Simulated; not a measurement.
Screening candidate structures of SrPd5

Theory: DFT PBE, scalar-relativistic, plane waves, PAW. The screen uses 420 eV, coarse Γ-centred meshes (up to 0.6 Å⁻¹ on the start cell), Gaussian smearing of 0.2 eV, tolerances of 0.08 eV/Å and 0.8 GPa and 16 steps at most, with the symmetry of each start kept. No spin polarisation. Energies are free energies per atom, good to about 0.1 eV/atom between metallic cells, end volumes are rough, and groups of ends are read at 0.1 Å.

The candidates are structure types from databases with the species swapped and random cells on Wyckoff sites, with guessed sizes.

```csv
#,made from,sites,V start (Å³/atom)
1,MgCd5 cell (P-6m2),"Sr 1a; Pd 2i, 2g, 1f",16.3
2,random sites (P4/mmm),"Sr 1b; Pd 4l, 1d",19.9
3,random sites (P-62m),"Sr 1b; Pd 3g, 2d",18.6
4,random sites (R-3m),"Sr 3a; Pd 9e, 6c",16.8
5,random sites (P4/mmm),"Sr 1a; Pd 2h, 2f, 1d",20.4
6,random sites (F-43m),"Sr 4d; Pd 16e, 4a",19.4
7,random sites (I4/mmm),"Sr 2a; Pd 4c, 2b, 4d",20.8
8,random sites (R-3m),"Sr 3a; Pd 6c, 3b, 6c",20.2
9,SrZn5 cell (P6/mmm),"Sr 1a; Pd 2c, 3g",18.4
10,random sites (I4/mmm),"Sr 2a; Pd 8f, 2b",18.0
11,random sites (P6/mmm),"Sr 1b; Pd 2e, 3f",17.5
12,CaAu5 cell (F-43m),"Sr 4a; Pd 4d, 16e",16.2
13,random sites (P4/mmm),"Sr 1a; Pd 4n, 1b",20.2
14,DyCu5 cell (F-43m),"Sr 4a; Pd 16e, 4c",16.9
15,random sites (R-3m),"Sr 3a; Pd 9d, 6c",20.5
16,random sites (P6/mmm),"Sr 1b; Pd 1a, 2c, 2e",17.8
17,random sites (R-3m),"Sr 3b; Pd 3a, 6c, 6c",21.2
18,random sites (P-6m2),"Sr 1b; Pd 3j, 2h",18.5
19,random sites (P6/mmm),"Sr 1b; Pd 3f, 2c",17.9
20,Be5Fe cell (F-43m),"Sr 4d; Pd 16e, 4b",18.2
21,random sites (P-3m1),"Sr 1a; Pd 3f, 2d",18.5
22,random sites (Pmmm),"Sr 1b; Pd 2m, 2j, 1g",21.2
23,random sites (P-43m),"Sr 1b; Pd 4e, 1a",18.7
24,random sites (I4/mmm),"Sr 2a; Pd 8h, 2b",17.5
25,Mg5Sn cell (P-62m),"Sr 1b; Pd 3f, 2d",21.0
26,random sites (P6/mmm),"Sr 1a; Pd 2d, 1b, 2c",19.5
```

Question: Which candidates end lowest after the short relaxation, and how do the others rank?

Answer: The lowest end has space group P6/mmm (No. 191) and 19.2 Å³/atom; candidates 9, 21 and 25 all fall into it. The lowest start before relaxing, candidate 9, is one of them.

```csv
#,E start (eV/atom),E end (eV/atom),end group,V end (Å³/atom),finished,same end as
9,0.03,0.00,P6/mmm,19.2,yes,-
21,0.26,0.00,P6/mmm,19.1,yes,9
25,0.33,0.00,P6/mmm,19.1,yes,9
20,0.13,0.12,F-43m,18.6,yes,-
6,0.16,0.12,F-43m,18.6,yes,20
14,0.18,0.12,F-43m,18.6,yes,20
12,0.25,0.12,F-43m,18.6,yes,20
15,1.48,0.34,R-3m,19.9,stopped early,-
8,2.42,0.36,R-3m,19.2,yes,-
17,0.63,0.36,R-3m,19.2,yes,8
10,0.67,0.39,I4/mmm,20.9,yes,-
26,1.27,0.40,P6/mmm,19.0,yes,-
22,0.97,0.45,Pmmm,23.0,yes,-
1,0.64,0.54,P-6m2,17.9,yes,-
18,3.06,0.63,P-6m2,26.6,yes,-
4,4.15,0.71,R-3m,23.0,yes,-
11,9.47,0.73,P6/mmm,29.3,yes,-
7,1.90,0.93,I4/mmm,24.6,yes,-
24,2.33,1.03,I4/mmm,26.7,yes,-
5,3.48,1.10,P4/mmm,33.7,yes,-
2,3.11,1.11,P4/mmm,29.5,yes,-
16,4.21,1.13,P6/mmm,30.5,yes,-
19,14.21,1.27,P6/mmm,27.5,stopped early,-
13,5.06,1.31,P4/mmm,33.1,yes,-
3,13.06,1.39,P-62m,20.1,stopped early,-
23,4.74,1.72,P-43m,32.0,yes,-
```

Energies count from the lowest end; groups are read at 0.1 Å. Cells stopped early, at the step cap or the time limit, are upper bounds. Ends are matched loosely, so a merged end can be a slightly distorted copy, and ends listed apart can be strained forms of one structure.

The runs shown took about 46 CPU minutes on Intel(R) Xeon(R) Processor @ 2.50GHz (Skylake/Cascade Lake), a shared host. Some candidate types were left out of the draw beforehand, so a known form may be missing.
